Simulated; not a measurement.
Given:

ReC:
```yaml
crystal:
  lattice:
    - [2.66948, 0.00000, 0.00000]
    - [0.00000, 2.66948, 0.00000]
    - [0.00000, 0.00000, 2.66948]
  atoms:
    - { symbol: Re, position: [0.00000, 0.00000, 0.00000] }
    - { symbol: C, position: [0.50000, 0.50000, 0.50000] }
```

This is the PBEsol-relaxed structure.

Q: All from the unnamed program at the PBEsol level (PAW), unless another level is named. Predict the electronic character.

A: metallic (no gap).

Q: And the density of states at the Fermi level?

A: 0.50 states/eV per atom (mean over ±0.08 eV).

Q: Predict the formation energy from the elements (no fitted shifts).

A: 0.97 eV/atom.

Q: Next, the gap with spin–orbit coupling?

A: none (metallic).

Space group Pm-3m (CsCl type). A made-up cell: these elements were put on the sites of a structure type; neither database checked (COD, Materials Project) lists it. Its standing as an ambient phase is unchecked. The cell was relaxed with PBEsol under the symmetry of its start. At this level the phase is dynamically unstable (imaginary phonons). The run is not spin-polarised. The references are the lowest solids computed at this level, not always the standard phases. Scalar-relativistic: spin–orbit coupling is off unless named, which matters more the heavier the elements.

Potentials: the earlier of the program's two PAW sets. The files were generated under PBE; for other functionals the program regenerates the frozen cores, and for LDA and PBEsol the local potential too.
